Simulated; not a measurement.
Ge (space group P6_3/mmc)

Space group P6₃/mmc (No. 194); a = 3.9984 Å, b = 3.9984 Å, c = 6.5930 Å, α = 90.00°, β = 90.00°, γ = 120.00°

```csv
atom,site,symmetry,x,y,z
Ge,4f,3m.,0.6667,0.3333,0.0629
```

Grid over V/V₀ and (c/a)/(c/a)₀, subscript 0 meaning the relaxed cell; the conventional c axis lies along z; no internal relaxation.

Computed with PBEsol (plane waves to 420 eV, PAW, scalar-relativistic). k mesh 10×10×5 (Γ-centred), Fermi-Dirac smearing 0.05 eV. E stands for the smeared free energy. As the atoms are clamped, bonds stretch with the cell, which overstates energies and stresses. With partly filled bands, the response to shear is sensitive to the k mesh, so small differences along c/a are uncertain. Ge was relaxed with its symmetry unable to fall. This structure of Ge comes from the Materials Project and wasn't matched to a measured cell, so whether it has been observed is unchecked; the measured ambient cells at hand have space group No. 227. ΔE is measured from the relaxed starting cell.

Task: Estimate the ΔE (meV/atom) for all points of the grid V/V₀ = 0.960, 0.980, 1.000, 1.020, 1.040 by (c/a)/(c/a)₀ = 0.920, 0.960, 1.000, 1.040, 1.080.

Result: ΔE (meV/atom), with V/V₀ across and (c/a)/(c/a)₀ down:

```
(c/a)/(c/a)₀ \ V/V₀  0.960  0.980  1.000  1.020  1.040
-------------------  -----  -----  -----  -----  -----
0.920                   77     68     63     62     65
0.960                   24     17     14     16     20
1.000                    8      2      0      2      7
1.040                   21     14     12     13     18
1.080                   57     49     45     45     49
```

(Under strain, the slope of the energy per volume gives the stress and its curvature an elastic modulus.)
